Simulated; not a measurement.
Consider the following.

SnO:
```
SnO
1.0
    3.13187     0.00000     0.00000
    0.00000     3.13187     0.00000
    0.00000     0.00000     3.13187
Sn O
1 1
Direct
  0.00000   0.00000   0.00000
  0.50000   0.50000   0.50000
```

This is the PBE-relaxed structure.

Task: All from PBE (plane waves, PAW), unless another level is named. Estimate the electronic character.

Result: no gap, with almost no states at the Fermi level (zero-gap or semimetallic).

Task: What about the formation energy from the elements (no fitted shifts)?

Result: -0.48 eV/atom.

Space group Pm-3m (CsCl type). The cell is a constructed one: a structure type filled with these elements; neither database checked (COD, Materials Project) lists it. It is not the phase usual at ambient conditions (space group No. 129). The cell was relaxed with PBE under the symmetry of its start; its stability against distortions is not shown here. The references are the lowest solids computed at this level, not always the standard phases (solids in place of the gases). Spin–orbit coupling is left out wherever it is not named.

Potentials: the later of the program's two PAW sets.
